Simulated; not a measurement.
The relaxed structure here is a generated cell of Pd: the first start was made by placing the elements on the sites of a structure type, and the end was not matched to a known phase here, so it may be hypothetical. Known forms of Pd include space group No. 225.

One stationary structure of Pd. Space group R-3m (No. 166). Calculation: PBE (plane waves to 420 eV, PAW, scalar-relativistic).

```cif
data_Pd6
_chemical_formula_sum 'Pd6'
_space_group_name_H-M_alt 'R-3m :H'
_space_group_IT_number 166
_space_group_name_Hall '-R 3 2"'
_cell_length_a 2.74419
_cell_length_b 2.74419
_cell_length_c 14.71001
_cell_angle_alpha 90.000
_cell_angle_beta 90.000
_cell_angle_gamma 120.000
loop_
_atom_site_label
_atom_site_type_symbol
_atom_site_symmetry_multiplicity
_atom_site_Wyckoff_symbol
_atom_site_fract_x
_atom_site_fract_y
_atom_site_fract_z
_atom_site_occupancy
Pd1 Pd 6 c 0.00000 0.00000 0.08818 1
```
(The calculation used a cell of 2 atoms; values per cell refer to that cell.)

```json
{
  "volume_per_atom": "15.99 Å³",
  "band_gap": "zero (metallic)",
  "Density of states at the Fermi level": "about 1.9 states/eV/atom (0.05 eV Fermi–Dirac broadening, 20×20×20 k-mesh)",
  "shortest_distances": "Pd–Pd 2.59 Å",
  "k-mesh": "20×20×20"
}
```

The calculation was run without spin polarisation, so it does not test for a magnetic moment.

The run could not lose the symmetry of its start: the end is stationary, and may be a saddle point rather than a minimum.
